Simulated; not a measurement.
Consider the following.

MgO (rock salt)

```
MgO
1.0
    0.00000     2.10707     2.10707
    2.10707     0.00000     2.10707
    2.10707     2.10707     0.00000
Mg O
1 1
Direct
  0.00000   0.00000   0.00000
  0.50000   0.50000   0.50000
```

E(V) scan at fixed shape, V₀ the volume above. Symmetry pins the atoms to their sites.

Calculation: PBEsol (plane waves to 420 eV, PAW, scalar-relativistic). k mesh 13×13×13 (Γ-centred), Fermi-Dirac smearing 0.05 eV. Energies are smeared free energies. Stress and pressure are positive under compression. MgO was relaxed with its symmetry unable to fall. The relaxation of MgO began in Pnma and ended in this group. The zero of ΔE is the relaxed starting cell.

The scan covers V/V₀ from 0.900 to 1.100 in 11 points.

Q: What is the fitted pressure derivative B₀′?

A: 4.1.

Q: What bulk modulus B₀ follows from a third-order Birch-Murnaghan fit?

A: 157 GPa.

(Under strain, the slope of the energy per volume gives the stress and its curvature an elastic modulus.)
